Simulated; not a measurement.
Input:

Ni$_{3}$Ge:
```yaml
crystal:
  lattice:
    - [3.57795, 0.00000, 0.00000]
    - [0.00000, 3.57795, 0.00000]
    - [0.00000, 0.00000, 3.57795]
  atoms:
    - { symbol: Ni, position: [0.50000, 0.00000, 0.50000] }
    - { symbol: Ni, position: [0.00000, 0.50000, 0.50000] }
    - { symbol: Ni, position: [0.50000, 0.50000, 0.00000] }
    - { symbol: Ge, position: [0.00000, 0.00000, 0.00000] }
```

This is the PBE-relaxed structure.

Task: All from DFT-PBE with PAW potentials, unless another level is named. Predict the electronic character.

Result: metallic (no gap).

Task: And the formation energy from the elements (no fitted shifts)?

Result: -0.28 eV/atom.

Task: And the density of states at the Fermi level?

Result: 0.55 states/eV per atom (mean over ±0.08 eV).

Space group Pm-3m (Cu3Au type). The first step of the workflow began from a Materials Project structure, measured or hypothetical; the Crystallography Open Database copy checked does not list it. Whether it is the stable phase at ambient conditions was not checked. Symmetry was held in the PBE relaxation; its stability against distortions is not shown here. No spin polarisation was allowed. The references are the lowest solids computed at this level, not always the standard phases. Spin–orbit coupling is left out wherever it is not named.

Potentials: the later of the program's two PAW sets.
